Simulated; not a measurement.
The relaxed structure here is a generated cell of GaP: the first start was made by placing the elements on the sites of a structure type, and the end was not matched to a known phase here, so it may be hypothetical. Known forms of GaP include space group No. 216.

A relaxed structure of GaP. Space group R3m (No. 160), AFLOW prototype AB_hR6_160_b_b (B13, as in NiS). Calculation: PBE (plane waves to 420 eV, PAW, scalar-relativistic).

Space group R3m, hexagonal axes (No. 160); a = 10.8013 Å, b = 10.8013 Å, c = 3.3937 Å, α = 90.00°, β = 90.00°, γ = 120.00°

```tsv
atom	site	symmetry	x	y	z
Ga	9b	.m	0.4609	0.2305	0.2471
P	9b	.m	0.2087	0.1043	0.3818
```
(The calculation used a cell of 6 atoms; values per cell refer to that cell.)

```json
{
 "volume_per_atom": "19.05 Å³",
 "band_gap": "no gap (metallic)",
 "Density of states at the Fermi level": "about 0.33 states/eV/atom (0.05 eV Fermi–Dirac broadening, 15×15×15 k-mesh)",
 "shortest_distances": "Ga–P 2.40 Å; Ga–Ga 3.33 Å; P–P 3.38 Å",
 "k-mesh": "15×15×15"
}
```

Band energies at high-symmetry points (eV from the Fermi level; labels of this space group; no spin-orbit coupling), from −5 eV up to 2.2 eV:

```tsv
point	energies
Γ	-4.12 -0.52 -0.52 -0.42 0.10 0.10 0.18
L	-4.07 -3.89 -3.21 -2.95 -1.53 -0.78 -0.62 0.50 1.66 2.00
T	-3.83 -3.20 -3.20 -2.50 -2.50 0.26 0.53 0.69 0.69
P0	-3.70 -3.70 -3.69 -2.67 -2.67 -0.86 0.52 0.52 0.68 2.18
P2	-3.70 -3.70 -3.69 -2.67 -2.67 -0.86 0.52 0.52 0.68 2.18
F	-4.96 -2.71 -2.55 -2.01 -0.90 0.26 0.69 1.00 2.18
```

No spin polarisation in the result.

The run could not lose the symmetry of its start: the end is stationary, and may be a saddle point rather than a minimum.
